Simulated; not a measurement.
MoN2 in space group R3m (No. 160; Mo on 3a, N on 3a, N on 3a), PBE+D3(BJ) (plane waves, PAW), all energies at zero smearing, with the estimated change up to a 700 eV cutoff added, with one set of potentials and settings (totals compare only within such a set). Cell of 3 atoms (1 Mo, 2 N): -5723.494 eV.

```
element                reference phase  E (eV/atom)
-------  -----------------------------  -----------
Mo          Im-3m, 1 atoms in the cell   -4956.7735
N        P4_2/mnm, 4 atoms in the cell    -384.0808
```

Formation energy per atom, worked out: (-5723.494 − 1×(-4956.7735) − 2×(-384.0808))/3 = 0.480 eV/atom (46 kJ per mol of atoms), at 0 K, without zero-point energy or fitted corrections.

The start of the workflow was typed in or built on a structure type; neither database checked (COD, Materials Project) lists it. Whether it is the stable phase at ambient conditions was not checked. The PBE+D3(BJ) relaxation kept the symmetry of its start; whether a distortion lowers the energy is not shown. Spin order of the final state: ferromagnetic, the only order run, not a proven ground state. The cell computed holds one magnetic atom, so no antiferromagnetic order was within reach. Its formation energy is positive at this level, so the cell may be metastable or incomplete. No Hubbard U is applied. The references are the lowest solids computed at this level, not always the standard phases (solids in place of the gases).

Potentials: the earlier of the program's two PAW sets.
